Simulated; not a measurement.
## RaSi2 in the AlB2-type structure

Method: PBE, scalar-relativistic; no spin polarisation; PAW, 600 eV, Γ-centred 10×10×8 mesh, 0.05 eV Gaussian smearing. The datasets are the program's generated set soft_2.

```
Ra Si
1.0
     4.21212    0.00000    0.00000
    -2.10606    3.64780    0.00000
     0.00000    0.00000    5.29253
Ra Si
1 2
Cartesian
  0.0000 0.0000 0.0000
  0.0000 2.4319 2.6463
  2.1061 1.2159 2.6463
```

The cell came from substitution into a structure type; whether the compound takes it is for experiment to say.

The run above is the reference. The same cell was run again with other input settings; several of them aren't fit for production, so the rows show the settings' effect and aren't properties of the material.

```tsv
keys changed	outcome	ΔE (meV/atom)	P (GPa)	gap on the mesh (eV)	cell moment (μB)	largest force component (eV/Å)	SCF iterations	rough core-seconds	new warnings
none (reference)	converged	0.0	0.0	metal	–	0.000	–	–	–
hamiltonian.xc: "pbe" → "lda"	converged	–	-3.1	metal	–	0.000	7	10	–
scf.n_extra_bands: 32	converged	0.0	0.0	metal	–	0.000	8	28	–
scf.algorithm: "direct_min"	converged	0.0	0.0	metal	–	0.000	7	40	–
```

These changes also left energy (to 0.1 meV/atom), pressure, gap, moment and forces as in the reference: crystal.symmetry: {"detect": false}.

ΔE is the energy with the smearing extrapolated to zero. It is left out where the change alters the Hamiltonian or the spin treatment. The varied runs start from atomic densities (corrected by the program's trained start where that serves), with the default search for lower states unless a row changes it.

(1) What happens with these changes: basis.ecutwfc: 600 → "500 eV"; hamiltonian.xc: "pbe" → "rpbe"?

(2) What happens with these changes: basis.ecutwfc: 600 → "300 eV"; scf.n_extra_bands: 2; scf.occupations.method: "gaussian" → "fermi_dirac"; scf.occupations.width: 0.05 → 0.2?

Answers:

(1) outcome converged, P (GPa) 1.3, gap on the mesh (eV) metal, largest force component (eV/Å) 0.000, SCF iterations 8, rough core-seconds 9, new warnings cutoff below recommended.

(2) outcome converged, ΔE (meV/atom) 297.0, P (GPa) -0.1, gap on the mesh (eV) metal, largest force component (eV/Å) 0.000, SCF iterations 7, rough core-seconds 5, new warnings cutoff below recommended.

Changing scf.algorithm only steers the path to self-consistency, so the energy stays within 0.5 meV/atom.

2 further runs (cut off, refused for memory, with changed atoms or starts, or in doubt) are left out.

Of the reference: These numbers lack spin–orbit coupling.

Hardware used for the timed runs behind this: 2 threads of Arm Neoverse V1. The hosts were shared with other jobs. The program was a development build.
